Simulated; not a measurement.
RaSi (CrB-type structure)

Method: r²SCAN, scalar-relativistic; no spin polarisation; PAW, 600 eV, Γ-centred 8×8×8 mesh, 0.05 eV Gaussian smearing; PAW files: the program's generated set soft_2.

```xyz
4
Lattice="2.5984 -6.2222 0.0000 2.5984 6.2222 0.0000 0.0000 0.0000 4.2130" Properties=species:S:1:pos:R:3 pbc="T T T"
Ra    2.5984   -4.4699    1.0533
Ra    2.5984    4.4699    3.1598
Si    2.5984   -0.6936    1.0533
Si    2.5984    0.6936    3.1598
```

The cell came from substitution into a structure type; whether the compound takes it is for experiment to say.

The cell has space group Cmcm (read at 0.01 Å). In it the stress is 0.05, -0.03, 0.02, 0.00, 0.00, 0.00 GPa and the largest force component 0.005 eV/Å. Each change below starts from this cell, without further relaxation. Stress is in GPa, positive in compression, in the order xx, yy, zz, yz, xz, xy; energies are counted from the cell above and are free energies with the smearing's entropy, which match forces and stress in a metal.

Question: One atom was moved along a Cartesian axis, and these forces appeared. Which atom, and about how far?
```tsv
atom	Fx (eV/Å)	Fy	Fz
Ra1	0.000	-0.001	0.005
Ra2	0.000	0.001	0.032
Si3	0.000	-0.007	-0.115
Si4	0.000	0.007	0.078
```

Answer: Atom 3 (Si) is moved by 0.02 Å along z; the energy changes by 1.2 meV per cell.

Question: What stress follows from an engineering strain of 2 % in xz, atoms carried along?

Answer: 0.08, -0.02, 0.04, 0.00, -0.78, 0.00 GPa; the energy changes by 6.7 meV per cell.
The change of the stress over the strain gives a clamped-atom stiffness of about 39 GPa for this component.
In a harmonic crystal the energy would rise by V(½Cε² − σ₀ε), with σ₀ the stress of the unstrained cell, = 6.7 meV, which matches.

Question: All atoms and the cell are disturbed at random:
```
CELL_PARAMETERS angstrom
2.76263 -6.31167 -0.03413
2.48413 6.19537 -0.00592
-0.03247 0.00955 4.26145
ATOMIC_POSITIONS crystal
Ra 0.86467 0.12273 0.26023
Ra 0.12489 0.86429 0.73643
Si 0.56628 0.44810 0.22885
Si 0.44416 0.56488 0.77449
```
Give the energy change, the stress and the forces.

Answer: 197.3 meV per cell; stress 0.13, 0.17, 0.75, -0.98, 0.75, 1.04 GPa.
```tsv
atom	Fx (eV/Å)	Fy	Fz
Ra1	0.311	0.613	0.027
Ra2	0.029	-0.525	0.060
Si3	-0.212	0.200	0.595
Si4	-0.128	-0.288	-0.682
```

Spin–orbit coupling, which matters for such heavy elements, is left out.

Timing: 4 timed runs behind this (r2SCAN single point; inputs of 4 atoms) took 94 s to 3.6 min of wall time each, on 4 threads (processor not recorded). The program was a development build.
